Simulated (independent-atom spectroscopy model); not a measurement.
## Electron backscattering and penetration of TiAl₂

Material: TiAl₂, density 3.504 g/cm³ (from a cell in the Crystallography Open Database). Simulated by single-scattering Monte Carlo in a thick homogeneous target (6000 tracks per energy, so values carry statistical noise): Dirac partial-wave elastic cross sections of free atoms and continuous slowing down by the Joy-Luo formula, without straggling or secondary electrons. Tracks are followed down to 3 % of the beam energy or 100 eV, whichever is larger.

Beam tilt 60° from the normal.

| beam (keV) | backscatter coefficient | mean exit energy / beam energy | depth holding 99 % of tracks (nm) | median deposition depth (nm) | radius holding 90 % of exits (nm) |
| --- | --- | --- | --- | --- | --- |
| 3 | 0.41 | 0.72 | 99 | 25 | 67 |
| 15 | 0.43 | 0.73 | 1400 | 380 | 980 |
| 30 | 0.42 | 0.73 | 4700 | 1300 | 3300 |

Run: 1.4 s of CPU time on 1 thread of Intel(R) Xeon(R) Processor @ 2.60GHz (shared host), peak memory 0.87 GiB.
